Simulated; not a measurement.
### Question
Name crystals whose computed values (DFT-PBEsol with PAW potentials) fall in these windows: B₀ by P(V) fit (GPa) 96 to 130; highest Γ mode, no LO–TO term (cm⁻¹) 280 to 370.

### Answer


```csv
crystal,B₀ by P(V) fit (GPa),"highest Γ mode, no LO–TO term (cm⁻¹)"
"TiAl, CsCl type",119,323
"TiAl, L1₀ or tetragonal B2",120,312
"AlNi, rock salt",121,286
"TiAl, P-6m2 (Ti on 1a, Al on 1d)",110,341
"Al2Cu, I4/mcm (Cu on 4a, Al on 8h)",109,325
```
Others may fit too.

Typed or built starts, not in the databases checked: AlNi, rock salt. Not the usual ambient phase: TiAl, CsCl type; AlNi, rock salt; TiAl, P-6m2 (Ti on 1a, Al on 1d). Began spin-polarised and lost the moments: AlNi, rock salt. Perhaps ordered models of mixed-site phases: TiAl, P-6m2 (Ti on 1a, Al on 1d). Unstable at this level: TiAl, CsCl type; AlNi, rock salt. All cells were relaxed under the symmetry of their starts (and spin orders); stability against distortions was not tested throughout. Named crystals with no word on spin ran without spin polarisation.

Potentials: the earlier of the program's two PAW sets. The files were generated under PBE; for other functionals the program regenerates the frozen cores, and for LDA and PBEsol the local potential too.
